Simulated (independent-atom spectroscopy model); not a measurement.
Model calculation of the angle-resolved photoelectron peak ratio of a uniform film on a substrate, with effective attenuation lengths from TPP-2M inelastic mean free paths (nominal band gaps) corrected for elastic scattering by the single-scattering albedo, Dirac-Hartree-Slater cross sections, magic-angle geometry in the dipole approximation. Angles are from the surface normal. Film TiN (4.67 g/cm³) on Si (2.33 g/cm³), photon energy 1486.7 eV, peaks Ti 2p3/2 (film) and Si 2s (substrate).

Attenuation lengths: 1.72 nm for the film peak in the film, 2.15 nm for the substrate peak in the film and 2.75 nm in the substrate.

Question: The model is R = R∞·[1 − exp(−d/(L_f cos θ))]/exp(−d/(L_s cos θ)), with L_f and L_s the lengths of the film and substrate peaks in the film, and R∞ = 3.035 the ratio of the two bulk signals. How thick is the film?

| emission angle (°) | film/substrate ratio |
| --- | --- |
| 0 | 2.39 |
| 10 | 2.43 |
| 20 | 2.58 |
| 30 | 2.86 |
| 40 | 3.35 |
| 45 | 3.72 |
| 50 | 4.23 |
| 55 | 4.97 |

Answer: d = 1.1 nm. At normal emission 1 − exp(−d/L_f) = 0.472 and exp(−d/L_s) = 0.600, which gives R ≈ 2.39.
